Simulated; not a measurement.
InCo3N (anti-perovskite, space group No. 221) at seven volumes, HSE06 in a plane-wave PAW code, scaled uniformly. One row is withheld.

| V (Å³/atom) | P (GPa) |
|---|---|
| 10.068 | 25.96 |
| 10.400 | 15.77 |
| 10.732 | ? |
| 11.064 | 0.02 |
| 11.396 | -5.99 |
| 11.728 | -9.85 |
| 12.059 | -13.69 |

Problem. Fit the shown pressures and predict the withheld one.

Solution. P = (3/2)B₀(x^(7/2) − x^(5/2))[1 + (3/4)(B′ − 4)(x − 1)] with x = (V₀/V)^(2/3). Least squares on the six rows gives V₀ = 11.064 Å³/atom, B₀ = 207 GPa, B′ = 6.15. At V = 10.732, x = 1.0205 and P = 6.92 GPa. The run itself gave 7.20 GPa. The shown pressures do not lie on one smooth curve: their fall slows abruptly beyond 11.396 Å³/atom, which may mark a change of the magnetic or electronic state. The fit smooths over this kink, so its B₀ and B′ are rough and need not describe a single state.

Space group Pm-3m (anti-perovskite). The first step of the workflow began from a Materials Project structure, measured or hypothetical; the Crystallography Open Database copy checked does not list it. Its standing as an ambient phase is unchecked. The HSE06 relaxation kept the symmetry of its start; whether a distortion lowers the energy is not shown. Magnetic state: ferromagnetic, chosen from 4 collinear starts compared on coarse meshes with r²SCAN (ties went to the first, and starts can fall back to one state), not a proven ground state. Other orbital occupations within this spin state were not tried. The hybrid run found no gap, on a coarse k-mesh.

Potentials: the later of the program's two PAW sets.
